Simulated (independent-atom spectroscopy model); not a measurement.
**Cu₂SnHgS₄: microprobe k-ratios**

Material: Cu₂SnHgS₄, density 5.644 g/cm³ (from a cell in the Crystallography Open Database). k-ratios are calculated against notional pure-element standards by Monte Carlo with 8000 tracks; absorption is included, secondary fluorescence is not, and H to Be give no line.

Beam 20 keV at normal incidence, take-off angle 52.5°.

```tsv
line	mass share (%)	k-ratio	k / mass fraction	escaping fraction	mean depth (nm)
Cu Kα	22.1	0.228	1.03	0.96	380
Sn Lα	20.7	0.166	0.80	0.74	470
Hg Mα	34.9	0.297	0.85	0.71	500
S Kα	22.3	0.208	0.93	0.72	490
```

Run: 0.89 s of CPU time on 1 thread of Intel(R) Xeon(R) Processor @ 2.60GHz (shared host), peak memory 0.87 GiB. The time includes the standards where they had not yet been cached.
